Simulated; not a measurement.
A starting guess for HfC:

```
CELL_PARAMETERS angstrom
      0.00000     2.32500     2.32500
      2.32500     0.00000     2.32500
      2.32500     2.32500     0.00000
ATOMIC_POSITIONS crystal
  C  0.00000 0.00000 0.00000
  Hf 0.50000 0.50000 0.50000
```

Problem. What pressure does plane-wave PAW r²SCAN find here?

Solution. -1.4 GPa.

Problem. Cell and atoms are relaxed under the start's symmetry. What changes?

Solution. The volume shrinks by 0.6 % and the energy changes by 0 meV/atom; space group Fm-3m. Structure at the end of this first relaxation, on a coarse k-mesh:
```
CELL_PARAMETERS angstrom
      0.00000     2.32056     2.32056
      2.32056     0.00000     2.32056
      2.32056     2.32056     0.00000
ATOMIC_POSITIONS crystal
  C  0.00000 0.00000 0.00000
  Hf 0.50000 0.50000 0.50000
```

The r²SCAN relaxation kept the symmetry of its start. The run is not spin-polarised. Scalar-relativistic: spin–orbit coupling is off unless named, which matters more the heavier the elements.

Potentials: the later of the program's two PAW sets.
